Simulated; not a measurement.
## Single run: LuAs

The input file (plane waves):

```yaml
crystal:
  lattice:
    - [0.0, 2.862438, 2.862438]
    - [2.862438, 0.0, 2.862438]
    - [2.862438, 2.862438, 0.0]
  atoms:
    - { symbol: Lu, position: [0.0, 0.0, 0.0] }
    - { symbol: As, position: [0.5, 0.5, 0.5] }
  symmetry: { tolerance: 0.0003 }
kpoints:
  mp_grid: { grid: [5, 5, 5], shift: [0, 0, 0] }
magnetization:
  spin_polarized: false
scf:
  occupations: { method: fermi_dirac, width: 0.0172 }
  algorithm: direct_min
  eigensolver: { kind: davidson }
hamiltonian:
  pseudopotentials: { kind: paw }
  xc: pbesol
basis:
  ecutwfc: 420
  precision: f64
output:
  forces: true
  stress: true
  eigenvalues: true
```

Run with:

```bash
dft run input.yaml --threads 1 --pin off --max-ram 2560MiB --backend cpu --events-out ev --progress --plain --runs-dir out
```

Origin of the cell: a known structure type with other elements, at an estimated volume, so it need not be a known compound.

Output (shortened):

```
Pseudopotentials: kind: paw
Pseudopotential: Lu, paw, valence charge 25, recommended cutoff 420 eV (normal), Lu.paw
Pseudopotential: As, paw, valence charge 15, recommended cutoff 420 eV (normal), As.paw
Functional definition: PBEsol
  exchange = pbesol_x
  correlation = pbesol_c
Crystal: 2 atoms, lattice volume = 46.907 Å³
Basis set: ecut = 420 eV, 941 PW (Γ), exchange–correlation on 60×60×60 points (8 copies of the dense FFT grid, shifted against one another)
Bands: 24, of which v1, the nominal top of the filled ones, is band 20 counted from 1 (19 counted from 0)
Symmetry: 48 space group operations
Space group: Fm-3m (ITA 225), of the structure as read, at distance tolerance 1.1e-3 Å
k-points: 10 of 125
[… 4 lines left out …]
Initial density: superposition of atomic densities (neutral atoms: chi_scale 0, normalization atom), corrected by the library's trained network
Functional: x = pbesol(κ = 0.804, μ = 0.123457), c = pbesol(β = 0.046)
SCF iter   1: F=—  HF=-19427.378127 eV  Δρ=1.36e-3  dr2=6.45e-4
SCF iter   2: F=—  HF=-19427.379237 eV  Δρ=1.19e-3  dr2=5.03e-4
SCF iter   3: F=—  HF=-19427.378513 eV  Δρ=1.83e-4  dr2=2.94e-5
SCF iter   4: F=—  HF=-19427.378483 eV  Δρ=2.79e-5  dr2=6.07e-7
SCF iter   5: F=-19427.378483 eV  HF=-19427.378483 eV  Δρ=5.52e-6  dr2=2.73e-8
SCF 1 converged in 5 iterations: F = -19427.378483 eV  dr2 = 2.73e-8
SCF converged after 5 iterations
Stability not checked: this state was not tested for a lower state beside it, because a direct minimisation reached the state, and no test of it is asked (direct_minimisation; see scf.lower_state_search)
Free energy (F): -19427.378483 eV
Harris-Foulkes:  -19427.378483 eV  (|F-HF|=4.00e-8)
Internal energy: -19427.377327 eV  (E = F + TS)
E sigma→0 (E₀):  -19427.377905 eV
Entropy (-TS):   -0.001156 eV (-0.578 meV/atom)
Fermi energy:    12.609526 eV
--- Per-component energies (eV) ---
  E_band       = -203.050040
  E_kinetic    = 522.646645
  E_local      = -8302.065445  (includes V_loc(G=0)·N_el)
  E_nonlocal   = -86.917159
  E_hartree    = 3710.074406
  E_xc         = -296.119532
  E_vxc        = -338.035305  (∫ρ·V_xc dr)
  E_paw        = -9048.104571  (= ΣΔE_a)
  E_vpaw       = 581.171119  (= ΣTr[D̂ρ^β])
  E_aug_tail   = 0.000037  (compensation charges beyond the density's cutoff)
  E_ewald      = -5929.050304
  E_core_change = 2.158596  (= ΣΔE_core)
  E_smearing   = -0.001156  (= −TS)
  Σ components = -19427.378483   (vs F -19427.378483, Δ=0.00e0)
--- Forces (eV/Å), atoms counted from 1 ---
  atom   1  Lu    -0.000000     0.000000     0.000000
  atom   2  As     0.000000     0.000000     0.000000
  max |Σ_I F_I| component: 0.0 eV/Å
--- Stress (GPa, compression-positive) ---
       -4.423584      -0.000000       0.000000
       -0.000000      -4.423584      -0.000000
        0.000000      -0.000000      -4.423584
  P = ⅓ Tr σ = -4.4236 GPa (-44.236 kbar)
```

Caveats: no spin-orbit coupling, though heavy elements are present; the k mesh is coarse if the cell is a metal.

Time: 4 s on 1 thread of Arm Neoverse N1 (shared host), peak memory 0.31 GiB, from the program's own first density.
